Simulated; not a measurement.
ISi:
```
CELL_PARAMETERS angstrom
      4.01966     0.00000     0.00000
     -2.00983     3.48112     0.00000
      0.00000     0.00000    38.00000
ATOMIC_POSITIONS crystal
  Si 0.33333 0.66667 0.49098
  Si 0.66667 0.33333 0.50902
  I  0.33333 0.66667 0.42629
  I  0.66667 0.33333 0.57371
```
The layer is periodic in x and y and isolated along z.

Relaxed with r²SCAN+D4. Special points in fractions of this cell's reciprocal vectors: Γ (0.000, 0.000, 0.000); M (0.500, 0.000, 0.000); K (0.333, 0.333, 0.000).

**Question.** List the band energies nearest the valence-band maximum at these points for r²SCAN+D4 (plane waves, PAW).

**Answer.** In eV from the valence-band maximum; about four levels below and three above (degenerate sets whole), none deeper than 8.9 eV; points with the same levels are listed once.

```json
[
 {"k": "Γ", "below": "-0.88 -0.88 0.00 0.00", "above": "0.97 1.97 2.95 2.95"},
 {"k": "M", "below": "-2.98 -2.93 -1.51 -0.73", "above": "1.02 2.74 2.85"},
 {"k": "K", "below": "-2.95 -2.44 -2.44 -2.12", "above": "3.08 3.08 3.97"}
]
```

Space group P-3m1 (capped honeycomb (chair)-type). The layer was typed in or built on a layer type; whether it exists free-standing was not checked. The cell was relaxed with r²SCAN+D4 under the symmetry of its start; whether a distortion lowers the energy is not shown. Scalar-relativistic: spin–orbit coupling is off unless named, which matters more the heavier the elements.

Potentials: the later of the program's two PAW sets.
